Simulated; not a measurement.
BaTiO$_{3}$ in space group Amm2 (No. 38; Ba on 2a, Ti on 2b, O on 4e, O on 2a) at seven volumes, HSE06 in a plane-wave PAW code, shape and atoms relaxed at each. One row is withheld.

| V (Å³/atom) | P (GPa) |
|---|---|
| 11.785 | 14.24 |
| 12.174 | 8.20 |
| 12.562 | 3.53 |
| 12.951 | 0.00 |
| 13.339 | ? |
| 13.728 | -4.46 |
| 14.116 | -5.73 |

Question: Fit the shown pressures and predict the withheld one.

Answer: Third-order Birch–Murnaghan: P = (3/2)B₀(x^(7/2) − x^(5/2))[1 + (3/4)(B′ − 4)(x − 1)] with x = (V₀/V)^(2/3). Least squares on the six rows gives V₀ = 12.953 Å³/atom, B₀ = 100.3 GPa, B′ = 9.00. At V = 13.339, x = 0.9806 and P = -2.58 GPa. The run itself gave -2.63 GPa.

This is the orthorhombic ferroelectric phase, which on cooling lies between the tetragonal and the rhombohedral one. It is computed here without thermal motion, at the pressures in the table. The cell was relaxed with HSE06 under the symmetry of its start; its stability against distortions is not shown here. The run is not spin-polarised. Scalar-relativistic: spin–orbit coupling is off unless named, which matters more the heavier the elements.

Potentials: the earlier of the program's two PAW sets. The files were generated under PBE; for other functionals the program regenerates the frozen cores, and for LDA and PBEsol the local potential too.
